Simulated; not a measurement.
A starting guess for TaO$_{2}$:

```yaml
crystal:
  lattice:
    - [1.53122, 0.88405, 4.64225]
    - [-1.53122, 0.88405, 4.64225]
    - [0.00000, -1.76811, 4.64225]
  atoms:
    - { symbol: Ta, position: [0.00000, 0.00000, 0.00000] }
    - { symbol: O, position: [0.25200, 0.25200, 0.25200] }
    - { symbol: O, position: [0.74800, 0.74800, 0.74800] }
```

Task: What pressure and largest force component does DFT-PBE+D3(BJ) with PAW potentials find here?

Result: -6.8 GPa and 0.62 eV/Å.

Task: Cell and atoms are relaxed under the start's symmetry. What changes?

Result: The volume shrinks by 0.5 % and the energy changes by -10 meV/atom; space group R-3m. Structure at the end of this first relaxation, on a coarse k-mesh:
```yaml
crystal:
  lattice:
    - [1.51406, 0.87414, 4.72567]
    - [-1.51406, 0.87414, 4.72567]
    - [0.00000, -1.74828, 4.72567]
  atoms:
    - { symbol: Ta, position: [0.00000, 0.00000, 0.00000] }
    - { symbol: O, position: [0.25420, 0.25420, 0.25420] }
    - { symbol: O, position: [0.74580, 0.74580, 0.74580] }
```

The cell is a constructed one: a structure type filled with these elements; neither database checked (COD, Materials Project) lists it. Its standing as an ambient phase is unchecked. The PBE+D3(BJ) relaxation kept the symmetry of its start; whether a distortion lowers the energy is not shown. The run is not spin-polarised. Spin–orbit coupling is left out wherever it is not named.

Potentials: the earlier of the program's two PAW sets.
